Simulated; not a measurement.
Input file for the program:

Input:
```yaml
crystal:
  lattice:
    - [0.0, 2.102136327, 2.102136327]
    - [2.102136327, 0.0, 2.102136327]
    - [2.102136327, 2.102136327, 0.0]
  atoms:
    - { symbol: Mg, position: [0.0, 0.0, 0.0] }
    - { symbol: O, position: [0.5, 0.5, 0.5] }
kpoints:
  mp_grid: { grid: [11, 11, 11] }
  band_path:
    path:
      - [[0.0, 0.0, 0.0], [0.5, 0.0, 0.5], [0.625, 0.25, 0.625]]  # Γ-X-U
      - [[0.375, 0.375, 0.75], [0.0, 0.0, 0.0], [0.5, 0.5, 0.5], [0.5, 0.25, 0.75], [0.5, 0.0, 0.5]]  # K-Γ-L-W-X
      - [VBM, CBM]
    npoints: 18
hamiltonian:
  xc: r2scan
  pseudopotentials: { kind: paw }
scf:
  n_extra_bands: 8
  convergence: { dr2_threshold: 0.0000000001 }
  occupations: { method: fixed }
checkpoint: { write: static.run }
output:
  forces: true
  stress: true
  eigenvalues: true
  cutoff_correction: 700 eV
  dos:
    e_range: [-15.0, 12.0]
    de: 0.05
    nscf_kmesh: { grid: [17, 17, 17] }
    projected: { site_lists: { cell: [Mg, O] } }
```

Output (shortened):

```
Pseudopotential: Mg, paw, valence charge 10
Pseudopotential: O, paw, valence charge 6
Functional definition: r2SCAN
Crystal: 2 atoms, lattice volume = 18.579 Å³
Basis set: ecut = 500 eV, 459 PW (Γ), exchange–correlation on 96×96×96 points (64 copies of the dense FFT grid, shifted against one another)
Bands: 16, of which v1, the nominal top of the filled ones, is band 8 counted from 1 (7 counted from 0)
Symmetry: 48 space group operations
Space group: Fm-3m (ITA 225), of the structure as read, at distance tolerance 2.6e-5 Å
k-points: 56 of 1331
SCF iter   1: F=—  HF=-2498.250858 eV  |F-HF|=—  |Δ(HF+E_count)|=         —  Δρ=9.82e-3  dr2=1.04e-2  dr2_τ=7.15e-2  ethr=1.77e-3  ⟨swp⟩=4.7  Hψ=4206  notcnv=0  defer=323
preconditioner: auto → none
SCF iter   2: F=—  HF=-2498.334952 eV  |F-HF|=—  |Δ(HF+E_count)|=   8.41e-2  Δρ=4.73e-3  dr2=1.63e-3  dr2_τ=2.35e-4  ethr=6.48e-5  ⟨swp⟩=2.8  Hψ=1928  notcnv=0  defer=334
SCF iter   3: F=—  HF=-2498.335003 eV  |F-HF|=—  |Δ(HF+E_count)|=   5.12e-5  Δρ=9.54e-4  dr2=8.88e-5  dr2_τ=1.48e-5  ethr=1.02e-5  ⟨swp⟩=2.8  Hψ=1046  notcnv=0  defer=334
SCF iter   4: F=—  HF=-2498.334998 eV  |F-HF|=—  |Δ(HF+E_count)|=   4.99e-6  Δρ=2.45e-4  dr2=7.31e-6  dr2_τ=1.10e-6  ethr=5.55e-7  ⟨swp⟩=2.0  Hψ=1011  notcnv=0  defer=252
SCF iter   5: F=—  HF=-2498.334998 eV  |F-HF|=—  |Δ(HF+E_count)|=   3.34e-7  Δρ=2.96e-5  dr2=8.18e-8  dr2_τ=2.05e-8  ethr=4.57e-8  ⟨swp⟩=2.0  Hψ=929  notcnv=0  defer=135
SCF iter   6: F=—  HF=-2498.334997 eV  |F-HF|=—  |Δ(HF+E_count)|=   9.81e-7  Δρ=8.68e-6  dr2=2.85e-9  dr2_τ=1.06e-9  ethr=5.12e-10  ⟨swp⟩=2.2  Hψ=1118  notcnv=0  defer=135
SCF iter   7: F=—  HF=-2498.334997 eV  |F-HF|=—  |Δ(HF+E_count)|=   1.16e-9  Δρ=1.90e-6  dr2=7.19e-10  dr2_τ=2.87e-11  ethr=1.78e-11  ⟨swp⟩=2.0  Hψ=1070  notcnv=0  defer=135
SCF iter   8: F=-2498.334997 eV  HF=-2498.334997 eV  |F-HF|=0.00e0  |Δ(HF+E_count)|=  1.52e-10  Δρ=1.53e-7  dr2=2.97e-12  dr2_τ=1.09e-13  ethr=1.00e-12  ⟨swp⟩=7.9  Hψ=4409  notcnv=0
SCF 1 converged in 8 iterations: F = -2498.334997 eV  dr2 = 2.97e-12
NSCF: frozen V_eff on 16 k-points
NSCF: frozen V_eff on 14 k-points
NSCF: frozen V_eff on 2 k-points
NSCF: frozen V_eff on 2 k-points
NSCF: frozen V_eff on 2 k-points
NSCF: frozen V_eff on 2 k-points
NSCF: frozen V_eff on 2 k-points
NSCF: frozen V_eff on 129 k-points
NSCF: frozen V_eff on 165 k-points
SCF converged after 8 iterations
Free energy (F): -2498.334997 eV
Harris-Foulkes:  -2498.334997 eV  (|F-HF|=0.00e0)
Internal energy: -2498.334997 eV  (E = F + TS)
E sigma→0 (E₀):  -2498.334997 eV
Estimated correction to a cutoff of 700 eV: -0.005192 eV
Fermi energy:    7.786575 eV
--- Per-component energies (eV) ---
  E_band       = -311.221078
  E_kinetic    = 256.749661
  E_local      = -1601.504037  (includes V_loc(G=0)·N_el)
  E_nonlocal   = 142.538378
  E_hartree    = 554.971885
  E_xc         = -103.294422
  E_vxc        = -149.071514  (∫ρ·V_xc dr)
  E_paw        = -455.983815  (= ΣΔE_a)
  E_vpaw       = -79.515345  (= ΣTr[D̂ρ^β])
  E_aug_tail   = 0.001031  (compensation charges beyond the density's cutoff)
  E_vtau       = 9.636975  (kinetic-family band-sum trace: ∫τ·v_τ [+ j·A + Jᵃ·Aᵃ] dr)
  E_ewald      = -1291.755529
  E_core_change = -0.058149  (= ΣΔE_core)
  E_smearing   =  0.000000  (= −TS)
  E_closure    =  0.000000  (closes the sum)
  Σ components = -2498.334997   (vs F -2498.334997, Δ=0.00e0)
  [band-id]    e_kinetic+e_local+e_nonlocal+2·e_hartree+e_vxc+e_vpaw+e_augmentation_tail+e_vtau = -311.221082   (vs E_band -311.221078, Δ=-4.37e-6)
--- Forces (eV/Å), atoms counted from 1 ---
  atom   1  Mg     0.00000000     0.00000000     0.00000000
  atom   2  O      0.00000000     0.00000000     0.00000000
  max |Σ_I F_I| component: 0.0 eV/Å
--- Stress (GPa, compression-positive) ---
        0.021735       0.000000       0.000000
        0.000000       0.021735       0.000000
        0.000000       0.000000       0.021735
  P = ⅓ Tr σ = 0.0217 GPa (0.217 kbar)
--- Band table (eV; the first three rows and the last of 56) ---
  k-point 0: bands = ["-67.1163", "-32.1950", "-32.1950", "-32.1950", "-10.4448", "7.7866", "7.7866", "7.7866", "13.4719", "24.6436", "24.6436", "24.6436", "28.7933", "30.5184", "30.5184", "33.7811"]
  k-point 1: bands = ["-67.1157", "-32.2021", "-32.1957", "-32.1957", "-10.3546", "7.2577", "7.7282", "7.7282", "13.9891", "23.5653", "24.8569", "24.8569", "29.9382", "29.9382", "30.2776", "33.7338"]
  k-point 2: bands = ["-67.1139", "-32.2209", "-32.1974", "-32.1974", "-10.1033", "6.0966", "7.5759", "7.5759", "15.0742", "22.1269", "25.3424", "25.3424", "29.2374", "29.2374", "31.6387", "34.9570"]
  k-point 55: bands = ["-67.1054", "-32.2479", "-32.2449", "-32.2233", "-8.8787", "4.6791", "4.8919", "6.1438", "20.0873", "20.8205", "21.2631", "24.8623", "30.3828", "31.7529", "35.7737", "38.2814"]
```

Cost: around 10 core-seconds (rough) on shared cores.

Symmetry was held in the r²SCAN relaxation.

Potentials: the later of the program's two PAW sets.

The program is a plane-wave DFT code.
